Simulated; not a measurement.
HgBiF3, settings compared

Launch command:

```bash
dft run input.yaml --threads 1 --pin off --max-ram 2560MiB --backend cpu --events-out ev --progress --plain --runs-dir out
```

Input:

```yaml
crystal:
  lattice:
    - [4.262549, 0.0, 0.0]
    - [0.0, 4.262549, 0.0]
    - [0.0, 0.0, 4.262549]
  atoms:
    - { symbol: Bi, position: [0.0, 0.0, 0.0] }
    - { symbol: Hg, position: [0.5, 0.5, 0.5] }
    - { symbol: F, position: [0.0, 0.5, 0.5] }
    - { symbol: F, position: [0.5, 0.0, 0.5] }
    - { symbol: F, position: [0.5, 0.5, 0.0] }
  symmetry: { tolerance: 0.0003 }
kpoints:
  mp_grid: { grid: [4, 4, 4], shift: [0, 0, 0] }
magnetization:
  spin_polarized: false
scf:
  occupations: { method: fermi_dirac }
hamiltonian:
  pseudopotentials: { kind: paw }
  xc: r2scan
basis:
  ecutwfc: 500
output:
  forces: true
  stress: true
  eigenvalues: true
```

Origin of the cell: a known structure type with other elements, at an estimated volume, so it need not be a known compound.

The smearing width isn't typed, so it takes its default of 0.1 eV.

Output of this run (shortened):

```
Pseudopotentials: kind: paw
Pseudopotential: Bi, paw, valence charge 15, recommended cutoff 500 eV (meta_gga), Bi.paw
Pseudopotential: Hg, paw, valence charge 20, recommended cutoff 500 eV (meta_gga), Hg.paw
Pseudopotential: F, paw, valence charge 7, recommended cutoff 500 eV (meta_gga), F.paw
Functional definition: r2SCAN
  exchange = r2scan_x(k0 = k0, k1 = k1, a1 = a1)
  correlation = r2scan_c
Crystal: 5 atoms, lattice volume = 77.448 Å³
Basis set: ecut = 500 eV, 1935 PW (Γ), exchange–correlation on 128×128×128 points (64 copies of the dense FFT grid, shifted against one another)
Bands: 34, of which v1, the nominal top of the filled ones, is band 28 counted from 1 (27 counted from 0)
Symmetry: 48 space group operations
[… 11 lines left out …]
Initial density: superposition of atomic densities (neutral atoms: chi_scale 0, normalization atom), corrected by the library's trained network
Functional: x = r2scan, c = r2scan; τ floored in thin density (d = 2e-4 eV/Å³)
SCF iter   1: F=—  HF=-28664.045460 eV  Δρ=1.77e-2  dr2=2.71e-1  dr2_τ=1.78e-1
SCF iter   2: F=—  HF=-28664.035659 eV  Δρ=7.20e-3  dr2=2.11e-2  dr2_τ=5.21e-3
SCF iter   3: F=—  HF=-28664.035257 eV  Δρ=3.23e-3  dr2=6.71e-3  dr2_τ=6.44e-4
SCF iter   4: F=—  HF=-28664.034580 eV  Δρ=5.17e-4  dr2=1.19e-4  dr2_τ=2.55e-5
SCF iter   5: F=—  HF=-28664.034704 eV  Δρ=1.17e-4  dr2=8.55e-6  dr2_τ=1.01e-6
SCF iter   6: F=—  HF=-28664.034717 eV  Δρ=1.56e-5  dr2=1.95e-7  dr2_τ=1.87e-8
SCF iter   7: F=-28664.034717 eV  HF=-28664.034717 eV  Δρ=2.95e-6  dr2=4.20e-9  dr2_τ=8.78e-10
SCF 1 converged in 7 iterations: F = -28664.034717 eV  dr2 = 4.20e-9
SCF converged after 7 iterations
Free energy (F): -28664.034717 eV
Harris-Foulkes:  -28664.034717 eV  (|F-HF|=3.59e-9)
Internal energy: -28663.971623 eV  (E = F + TS)
E sigma→0 (E₀):  -28664.003170 eV
Entropy (-TS):   -0.063094 eV (-12.619 meV/atom)
Fermi energy:    11.193664 eV
--- Per-component energies (eV) ---
  E_band       = -588.231360
  E_kinetic    = 1535.279650
  E_local      = -6010.387743  (includes V_loc(G=0)·N_el)
  E_nonlocal   = 861.173837
  E_hartree    = 2363.729718
  E_xc         = -586.238940
  E_vxc        = -791.861568  (∫ρ·V_xc dr)
  E_paw        = -21270.407082  (= ΣΔE_a)
  E_vpaw       = -964.575836  (= ΣTr[D̂ρ^β])
  E_aug_tail   = 0.003662  (compensation charges beyond the density's cutoff)
  E_vtau       = 54.678402  (kinetic-family band-sum trace: ∫τ·v_τ [+ j·A + Jᵃ·Aᵃ] dr)
  E_ewald      = -5557.757170
  E_core_change = 0.632445  (= ΣΔE_core)
  E_smearing   = -0.063094  (= −TS)
  Σ components = -28664.034717   (vs F -28664.034717, Δ=0.00e0)
--- Forces (eV/Å), atoms counted from 1 ---
  atom   1  Bi    -0.000000     0.000000    -0.000000
  atom   2  Hg     0.000000    -0.000000    -0.000000
  atom   3  F      0.000000     0.000000    -0.000000
  atom   4  F      0.000000    -0.000000     0.000000
  atom   5  F     -0.000000    -0.000000    -0.000000
  max |Σ_I F_I| component: 0.0 eV/Å
--- Stress (GPa, compression-positive) ---
       19.997796       0.000000       0.000000
        0.000000      19.997796       0.000000
        0.000000       0.000000      19.997796
  P = ⅓ Tr σ = 19.9978 GPa (199.978 kbar)
```

The same input was run again with these changes:

1. `scf.eigensolver.kind` default → davidson
2. `kpoints.mp_grid.grid` [4, 4, 4] → [1, 1, 1]
3. `hamiltonian.pseudopotentials` { kind: paw } → { kind: paw, source: jth }; `scf.mixing.preconditioner` default → local_kerker
4. `kpoints.mp_grid.grid` [4, 4, 4] → [1, 1, 1]; `scf.max_iter` default → 60

```json
{"run": "base", "end": "converged", "SCF iterations": "7", "P (GPa)": "20.00", "max force component (eV/Å)": "0.000", "moment (μB)": "–", "ΔE(σ→0) (meV/atom)": "0"}
{"run": "1", "end": "converged", "SCF iterations": "7", "P (GPa)": "20.00", "max force component (eV/Å)": "0.000", "moment (μB)": "–", "ΔE(σ→0) (meV/atom)": "0.00"}
{"run": "2", "end": "converged", "SCF iterations": "12", "P (GPa)": "16.51", "max force component (eV/Å)": "0.000", "moment (μB)": "–", "ΔE(σ→0) (meV/atom)": "185.93"}
{"run": "3", "end": "converged", "SCF iterations": "10", "P (GPa)": "20.72", "max force component (eV/Å)": "0.000", "moment (μB)": "–", "ΔE(σ→0) (meV/atom)": "–"}
{"run": "4", "end": "converged", "SCF iterations": "12", "P (GPa)": "16.51", "max force component (eV/Å)": "0.000", "moment (μB)": "–", "ΔE(σ→0) (meV/atom)": "185.93"}
```

Energies are compared only where functional, datasets, charge and starting cell are the same.

Not properties of the system: run 2 (too coarse or loose: `kpoints.mp_grid.grid` = [1, 1, 1]), run 4 (one k-point for a small cell).

Caveats of the base run: no spin, though holes on the anions or broken bonds may carry moments; no spin-orbit coupling, though heavy elements are present; the k mesh is coarse if the cell is a metal.

Run 3: the cutoff lies below the datasets' advice.

The base run ran for 4 s of wall time on 1 CPU thread(s) of a shared host, from the program's own first density.
